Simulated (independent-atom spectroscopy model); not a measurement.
**La₃Bi₄Au₃: ion backscattering**

Material: La₃Bi₄Au₃, density 10.914 g/cm³ (from a DFT-relaxed cell). Calculated for a thin film: kinematic factor at the mean atomic weight, Rutherford cross section in the laboratory frame with L'Ecuyer screening, area = atoms × cross section. Energy loss, isotope splitting and nuclear resonances are left out, resolution is ideal, and atoms about as light as the ion give no peak.

Conditions: 3 MeV ⁷Li ions, scattering angle 170°.

```csv
energy (keV),assignment,relative intensity,kinematic factor,cross section (b/sr)
2455,La,35.5,0.8182,4.21
2604,Au,68.0,0.8681,8.05
2626,Bi,100.0,0.8752,8.88
```

**Question.** How do the shares of the listed intensity compare with the atomic fractions?

**Answer.** Bi: 49.1 % of the intensity, 40.0 % of the atoms; Au: 33.4 % of the intensity, 30.0 % of the atoms; La: 17.5 % of the intensity, 30.0 % of the atoms. The Rutherford cross section grows roughly as Z².
